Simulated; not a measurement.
## Pr2TeO2, before and after

Recipe of this trial structure of Pr2TeO2: species swapped into a database cell of SmGe2Rh2 (I4/mmm, No. 139), with Te on the Sm sites, Pr on the Ge sites and O on the Rh sites. Lengths were set from tabulated atomic sizes, so they are only a guess.

start.cif

```cif
data_structure
_symmetry_space_group_name_H-M 'I4/mmm'
_symmetry_Int_Tables_number 139
_cell_length_a 4.3978
_cell_length_b 4.3978
_cell_length_c 11.0640
_cell_angle_alpha 90.000
_cell_angle_beta 90.000
_cell_angle_gamma 90.000
_cell_volume 213.99
loop_
_atom_site_label
_atom_site_type_symbol
_atom_site_symmetry_multiplicity
_atom_site_Wyckoff_symbol
_atom_site_fract_x
_atom_site_fract_y
_atom_site_fract_z
_atom_site_occupancy
Pr1 Pr 4 e 0.50000 0.50000 0.12349 1
Te1 Te 2 a 0.00000 0.00000 0.00000 1
O1 O 4 d 0.00000 0.50000 0.25000 1
```

Computed with an electronic-structure code, DFT PBE, scalar-relativistic, plane waves, PAW, and for the lanthanide a 4f-in-core norm-conserving potential. Cutoff 660 eV, Gaussian smearing, Γ-centred meshes. Cell and atoms relax first on a coarse mesh, the cell is then made exact in the group found at 0.06 to 0.08 Å, and last on a converged mesh; the steps can't lower the symmetry of their start. No spin polarisation.

end.cif

```cif
data_structure
_symmetry_space_group_name_H-M 'I4/mmm'
_symmetry_Int_Tables_number 139
_cell_length_a 4.1048
_cell_length_b 4.1048
_cell_length_c 13.1114
_cell_angle_alpha 90.000
_cell_angle_beta 90.000
_cell_angle_gamma 90.000
_cell_volume 220.92
loop_
_atom_site_label
_atom_site_type_symbol
_atom_site_symmetry_multiplicity
_atom_site_Wyckoff_symbol
_atom_site_fract_x
_atom_site_fract_y
_atom_site_fract_z
_atom_site_occupancy
Pr1 Pr 4 e 0.50000 0.50000 0.15959 1
Te1 Te 2 a 0.00000 0.00000 0.00000 1
O1 O 4 d 0.00000 0.50000 0.25000 1
```

The symmetry stays I4/mmm (No. 139). The volume per atom grows by 3.2 %, from 21.4 to 22.1 Å³. The shortest distance goes from 2.61 Å (Pr–O) to 2.37 Å (Pr–O). The ratio c/a of the conventional cell changes by a factor of 1.27.

For Pr2TeO2, the volume per atom is 22.09 Å³. The density is 6.64 g/cm³ and the formation energy is −2.828 eV/atom. The gap on the 10×10×10 mesh of the 5-atom cell is 1.66 eV.

Energies over the elements count from the elements' standard structures at the same level (O₂ as a molecule), with no fitted energy shifts. Whether it is stable depends on the other phases of the system, which aren't compared here.

The last run used Gaussian smearing of 0.02 eV. These runs have no spin–orbit coupling, which can matter for Te. Kohn–Sham gaps at this level usually fall short of measured ones. The missing spin–orbit coupling can work the other way here. The reference form of Te is held partly by dispersion forces, which this level lacks. A later test with randomly moved atoms came back to the same energy, though modes that don't fit the test's cell weren't probed.

The lanthanide is trivalent by construction, without f bands, f moments or other valences. The reference runs of the other elements, and any phases without the lanthanide, used 420 eV, which shifts energies against them by under 10 meV/atom. The lanthanide's reference is the lowest of its hcp, dhcp and fcc cells.

Run times: of two of the runs behind this (PBE cell relaxation; inputs of 5 atoms), the shorter needed 41 s of wall time and the longer 3 min, on one thread of Intel Xeon Platinum 8375C (Ice Lake). Launch command: `dft run input.yaml --threads 1 --pin off --max-ram 2816MiB --backend cpu --events-out ev --progress --plain --runs-dir out`. The hosts were shared, so the times are rough. The program was a development build.
